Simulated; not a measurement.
Problem. Volume from PBEsol minus that from r²SCAN (% of the latter), each on its own relaxed cell (plane waves, PAW; no spin–orbit coupling, no Hubbard U), over 33 phases of the class «elements»: what sign and size do you expect?

Solution. Mean -2.0 %, median -1.4 %, mean absolute 2.2 %; eight in ten lie between -4.4 and -0.3 %, and 9 % are above zero.

Some cases that may be named, with their rank among the 33 from the lowest: Y, bcc (W type) -6.7 % (rank 1); Bi, A7 (α-As type) -6.2 % (rank 2); W, bcc (W type) -1.4 % (rank 17); Cu, fcc (Cu type) -1.3 % (rank 18); As, I4_132 (As on 8a) 0.4 % (rank 32); Al, fcc (Cu type) 1.8 % (rank 33).

The phases are those computed here (of each formula those with measured values and the lowest at some level), not a balanced benchmark, and neither functional is the truth. Pairs that end in unlike spin orders or unlike minima (c/a over 6 % apart, 30 % for weakly bound crystals), magnets with 4f shells, solids of gases and phases set aside for tests are left out.

Typed or built starts, not in the databases checked: Y, bcc (W type); As, I4_132 (As on 8a). Not the usual ambient phase: Y, bcc (W type); As, I4_132 (As on 8a). Unstable at this level: Y, bcc (W type) with PBEsol; As, I4_132 (As on 8a) with PBEsol; As, I4_132 (As on 8a) with r²SCAN. All cells were relaxed under the symmetry of their starts (and spin orders); stability against distortions was not tested throughout. Named crystals with no word on spin ran without spin polarisation. Spin–orbit coupling is left out wherever it is not named.

Potentials: the earlier of the program's two PAW sets. The files were generated under PBE; for other functionals the program regenerates the frozen cores, and for LDA and PBEsol the local potential too.

The program is a plane-wave DFT code.
